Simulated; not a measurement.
Input:

Input:
```yaml
crystal:
  lattice:
    - [3.5649195244, 0.0, 0.0]
    - [-1.7824597622, 3.0873108706, 0.0]
    - [0.0, 0.0, 5.8164677284]
  atoms:
    - { symbol: Zn, position: [0.0, 0.0, 0.0] }
    - { symbol: Zn, position: [0.0, 0.0, 0.5] }
    - { symbol: S, position: [0.3333333333, 0.6666666667, 0.25] }
    - { symbol: S, position: [0.6666666667, 0.3333333333, 0.75] }
kpoints:
  mp_grid: { grid: [7, 7, 4] }
hamiltonian:
  xc: hse06
  pseudopotentials: { paw: { folder: ./paw }, kind: paw }
scf:
  n_extra_bands: 6
  occupations: { method: fixed }
output:
  eigenvalues: true
  eigenstates:
    e_range: [-9.0, 8.4]
    kpoints:
      - [0.0, 0.190104, 0.0]  # VBM
      - [0.333333, 0.333333, 0.0]  # CBM
      - [0.0, 0.0, 0.0]  # GAMMA
      - [0.0, 0.0, 0.5]  # A
      - [0.3333333333, 0.3333333333, 0.0]  # K
      - [0.3333333333, 0.3333333333, 0.5]  # H
      - [0.5, 0.0, 0.0]  # M
      - [0.5, 0.0, 0.5]  # L
```

Output (shortened):

```
Pseudopotential: Zn, paw, valence charge 12
Pseudopotential: S, paw, valence charge 6
Functional definition: HSE06
davidson cushion auto → on  (no smearing: the cushion is to keep the highest requested band from converging to the state above it …
Crystal: 4 atoms, lattice volume = 64.016 Å³
Basis set: ecut = 420 eV, 1237 PW (Γ)
Bands: 24, of which v1, the nominal top of the filled ones, is band 18 counted from 1 (17 counted from 0)
Symmetry: 24 space group operations
Space group: P63/mmc (ITA 194), of the structure as read, at distance tolerance 4.0e-5 Å
k-points: 24 of 196
SCF iter   1: F=—  HF=-8444.176104 eV  |F-HF|=—  |Δ(HF+E_count)|=         —  Δρ=4.93e-2  dr2=7.56e-1  ethr=1.00e-1  ⟨swp⟩=7.3  Hψ=2112  notcnv=0
preconditioner: auto → none
SCF iter   2: F=—  HF=-8444.087185 eV  |F-HF|=—  |Δ(HF+E_count)|=   8.89e-2  Δρ=1.36e-2  dr2=7.86e-2  ethr=2.10e-3  ⟨swp⟩=4.6  Hψ=1855  notcnv=0  defer=4
SCF iter   3: F=—  HF=-8444.065008 eV  |F-HF|=—  |Δ(HF+E_count)|=   2.22e-2  Δρ=1.15e-2  dr2=3.69e-2  ethr=2.18e-4  ⟨swp⟩=3.8  Hψ=1795  notcnv=0  defer=1
SCF iter   4: F=—  HF=-8444.059417 eV  |F-HF|=—  |Δ(HF+E_count)|=   5.59e-3  Δρ=3.50e-3  dr2=4.90e-3  ethr=1.02e-4  ⟨swp⟩=2.9  Hψ=1308  notcnv=0  defer=1
iter 5 solved again at ethr=7.52e-7 eV; its pass at ethr=1.36e-5 eV (dr2=2.71e-4 eV) is discarded
SCF iter   5: F=—  HF=-8444.059271 eV  |F-HF|=—  |Δ(HF+E_count)|=   1.46e-4  Δρ=6.18e-4  dr2=2.73e-4  ethr=7.52e-7  ⟨swp⟩=3.8  Hψ=3139  notcnv=0
SCF iter   6: F=—  HF=-8444.059269 eV  |F-HF|=—  |Δ(HF+E_count)|=   2.56e-6  Δρ=3.62e-4  dr2=5.01e-5  ethr=7.52e-7  ⟨swp⟩=3.0  Hψ=1338  notcnv=0  defer=1
SCF iter   7: F=-8444.059269 eV  HF=-8444.059272 eV  |F-HF|=3.00e-6  |Δ(HF+E_count)|=   3.62e-6  Δρ=1.37e-4  dr2=7.19e-6  ethr=1.39e-7  ⟨swp⟩=3.8  Hψ=1548  notcnv=0  defer=1
SCF 1 stopped early in 7 iterations: F = -8444.059269 eV  dr2 = 7.19e-6
Crystal: 4 atoms, lattice volume = 64.016 Å³
Exchange kernel: α = 0.2500, screened, ω = 0.2079 Å⁻¹, Wigner–Seitz truncation, v(0) = 1046.7664 eV·Å³, q-mesh 7×7×4, nearest image of the exchange supercell L …
Frozen-core exchange: fock
SCF iter   1: F=—  HF=-8445.472218 eV  |F-HF|=—  |Δ(HF+E_count)|=         —  Δρ=2.48e-2  dr2=1.90e-1  ethr=2.00e-7  ⟨swp⟩=9.6  Hψ=4832  notcnv=0
preconditioner: auto → none
SCF iter   2: F=—  HF=-8445.411126 eV  |F-HF|=—  |Δ(HF+E_count)|=   6.11e-2  Δρ=4.41e-3  dr2=1.01e-2  ethr=2.00e-7  ⟨swp⟩=6.5  Hψ=3379  notcnv=0
SCF iter   3: F=—  HF=-8445.434421 eV  |F-HF|=—  |Δ(HF+E_count)|=   2.33e-2  Δρ=3.58e-3  dr2=4.43e-3  ethr=2.00e-7  ⟨swp⟩=6.5  Hψ=3072  notcnv=0  defer=1
SCF iter   4: F=—  HF=-8445.434362 eV  |F-HF|=—  |Δ(HF+E_count)|=   5.95e-5  Δρ=1.34e-3  dr2=9.54e-4  ethr=2.00e-7  ⟨swp⟩=4.2  Hψ=2263  notcnv=0
SCF iter   5: F=—  HF=-8445.434590 eV  |F-HF|=—  |Δ(HF+E_count)|=   2.28e-4  Δρ=1.38e-4  dr2=7.16e-5  ethr=2.00e-7  ⟨swp⟩=4.0  Hψ=1954  notcnv=0
SCF iter   6: F=—  HF=-8445.435386 eV  |F-HF|=—  |Δ(HF+E_count)|=   7.96e-4  Δρ=5.49e-4  dr2=8.61e-5  ethr=1.58e-8  ⟨swp⟩=5.4  Hψ=2730  notcnv=0  defer=1
SCF iter   7: F=-8445.435347 eV  HF=-8445.435347 eV  |F-HF|=1.87e-7  |Δ(HF+E_count)|=   3.91e-5  Δρ=2.97e-5  dr2=9.13e-7  ethr=1.58e-8  ⟨swp⟩=4.0  Hψ=2208  notcnv=0
SCF 2 stopped early in 7 iterations: F = -8445.435347 eV  dr2 = 9.13e-7
hybrid outer 1: dexx = +2.598e-2 eV, tail = 1.04e-4 eV
Crystal: 4 atoms, lattice volume = 64.016 Å³
Exchange kernel: α = 0.2500, screened, ω = 0.2079 Å⁻¹, Wigner–Seitz truncation, v(0) = 1046.7664 eV·Å³, q-mesh 7×7×4, nearest image of the exchange supercell L …
Frozen-core exchange: fock
SCF iter   1: F=—  HF=-8445.433962 eV  |F-HF|=—  |Δ(HF+E_count)|=         —  Δρ=7.68e-5  dr2=3.66e-6  ethr=1.45e-6  ⟨swp⟩=2.9  Hψ=1325  notcnv=0
preconditioner: auto → none
iter 2 solved again at ethr=2.55e-10 eV; its pass at ethr=7.55e-9 eV (dr2=9.19e-8 eV) is discarded
SCF iter   2: F=—  HF=-8445.433964 eV  |F-HF|=—  |Δ(HF+E_count)|=   1.63e-6  Δρ=1.50e-5  dr2=2.96e-7  ethr=2.55e-10  ⟨swp⟩=3.0  Hψ=3672  notcnv=0  defer=6
SCF iter   3: F=-8445.433965 eV  HF=-8445.433965 eV  |F-HF|=5.64e-8  |Δ(HF+E_count)|=   1.58e-6  Δρ=6.75e-6  dr2=3.63e-8  ethr=2.55e-10  ⟨swp⟩=5.0  Hψ=2249  notcnv=0
SCF 3 converged in 3 iterations: F = -8445.433965 eV  dr2 = 3.63e-8
hybrid outer 2: dexx = +1.623e-6 eV, tail = 2.16e-7 eV, Δε = 5.86e-3 eV (about 3.47e-4 eV left of the loop's levels)
the search or the solves at the SCF's close seem to have found levels that the self-consistency loop had missed (the run counts 2) …
NSCF: frozen V_eff on 8 k-points
hybrid SCF converged: 2 outer / 10 inner (+7 warm-up), last move |dexx| = 1.62e-6 eV, tail = 2.16e-7 eV
Stability not checked (fock_operator)
Free energy (F): -8445.433965 eV
Frozen-core exchange: fock
Harris-Foulkes:  -8445.433965 eV  (|F-HF|=5.64e-8)
Internal energy: -8445.433965 eV  (E = F + TS)
E sigma→0 (E₀):  -8445.433965 eV
Fermi energy:    8.062767 eV
--- Per-component energies (eV) ---
  E_band       = 36.131298
  E_kinetic    = 503.875921
  E_local      = -4104.910479  (includes V_loc(G=0)·N_el)
  E_nonlocal   = 1727.754087
  E_hartree    = 1564.791686
  E_xc         = -268.890699
  E_vxc        = -215.245590  (∫ρ·V_xc dr)
  E_exx        = -106.566791  (= α·E_x^exact, valence–valence)
  E_paw        = -4983.257362  (= ΣΔE_a)
  E_vpaw       = -791.787583  (= ΣTr[D̂ρ^β])
  E_aug_tail   = -0.000546  (compensation charges beyond the density's cutoff)
  E_ewald      = -2779.324425
  E_core_change = 1.094642  (= ΣΔE_core)
  E_smearing   =  0.000000  (= −TS)
  E_closure    = 0.000000  (closes the sum)
  Σ components = -8445.433965   (vs F -8445.433965, Δ=-1.82e-12)
  [band-id]    e_kinetic+e_local+e_nonlocal+2·e_hartree+e_vxc+2·e_exx+e_vpaw+e_augmentation_tail = 36.135600   (vs E_band 36.131298, Δ=4.30e-3)
--- Band table (eV; the first three rows and the last of 24) ---
  k-point 0: bands = ["-7.3435", "-5.4151", "-0.4905", "-0.4905", "-0.4710", "-0.3960", "-0.1096", "-0.1096", "-0.0980", "-0.0980", "0.1060", "0.1060", "1.8228", "7.3369", "7.3369", "7.5117", "7.9198", "7.9198", "11.0544", "12.7356", "15.9076", "15.9076", "17.8062", "18.4851"]
  k-point 1: bands = ["-7.1354", "-5.8142", "-0.4335", "-0.4335", "-0.3394", "-0.2958", "-0.1599", "-0.1599", "-0.0747", "-0.0747", "0.0646", "0.0646", "2.3580", "6.1401", "7.4452", "7.4452", "7.8574", "7.8574", "12.0945", "12.9087", "15.8455", "15.8455", "17.0236", "17.0236"]
  k-point 2: bands = ["-6.5590", "-6.5590", "-0.2943", "-0.2943", "-0.2943", "-0.2943", "-0.2375", "-0.2375", "-0.0130", "-0.0130", "-0.0130", "-0.0130", "3.9851", "3.9851", "7.6745", "7.6745", "7.6745", "7.6745", "13.0211", "13.0211", "16.0775", "16.0775", "16.0775", "16.0775"]
  k-point 23: bands = ["-5.2269", "-5.2269", "-0.4114", "-0.4114", "-0.1824", "-0.1824", "-0.1057", "-0.1057", "0.0103", "0.0103", "0.3000", "0.3000", "2.3985", "2.3985", "3.7146", "3.7146", "7.4936", "7.4936", "12.8597", "12.8597", "14.2428", "14.2428", "17.0765", "17.0765"]
```

Cost: about 3 core-minutes (a rough figure) on shared cores.

The points marked VBM and CBM come from a semilocal run.

Space group P6_3/mmc (NiAs type). The start of the workflow was typed in or built on a structure type; neither database checked (COD, Materials Project) lists it. It is not the phase usual at ambient conditions (space group No. 186, 216). Symmetry was held in the PBEsol relaxation; phonons on a q-mesh show weakly imaginary modes.

Potentials: the earlier of the program's two PAW sets. The files were generated under PBE; for other functionals the program regenerates the frozen cores, and for LDA and PBEsol the local potential too.

The program is a plane-wave DFT code.
